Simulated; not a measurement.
LiIn:
```xyz
4
Lattice="0.0000 3.4514 3.4514 3.4514 0.0000 3.4514 3.4514 3.4514 0.0000" Properties=species:S:1:pos:R:3 pbc="T T T"
In     3.4514     3.4514     3.4514
In     5.1772     5.1772     5.1772
Li     0.0000     0.0000     0.0000
Li     1.7257     1.7257     1.7257
```

Relaxed with PBE. Special points in fractions of this cell's reciprocal vectors: Γ (0.000, 0.000, 0.000); X (0.500, 0.000, 0.500); U (0.625, 0.250, 0.625); K (0.375, 0.375, 0.750); L (0.500, 0.500, 0.500); W (0.500, 0.250, 0.750).

### Question
List the band energies nearest the Fermi level at these points for plane-wave PAW PBE.

### Answer
In eV from the Fermi level; about four levels below and three above (degenerate sets whole), none deeper than 8.9 eV; points with the same levels are listed once.

```
k                    below                above
-  -----------------------  -------------------
Γ                        –  0.32 0.67 0.67 0.67
X  -2.65 -2.65 -0.10 -0.10  6.46 6.46 6.64 6.64
U  -6.51 -5.75 -3.50 -2.22       0.04 2.06 4.65
L  -5.42 -0.72 -0.72 -0.13       0.98 0.98 3.53
W  -6.09 -6.09 -3.20 -3.20  1.87 1.87 3.16 3.16
```

Space group Fd-3m. The workflow started from an entry of the Crystallography Open Database (COD). Its standing as an ambient phase is unchecked. The PBE relaxation kept the symmetry of its start; whether a distortion lowers the energy is not shown. Scalar-relativistic: spin–orbit coupling is off unless named, which matters more the heavier the elements.

Potentials: the later of the program's two PAW sets.
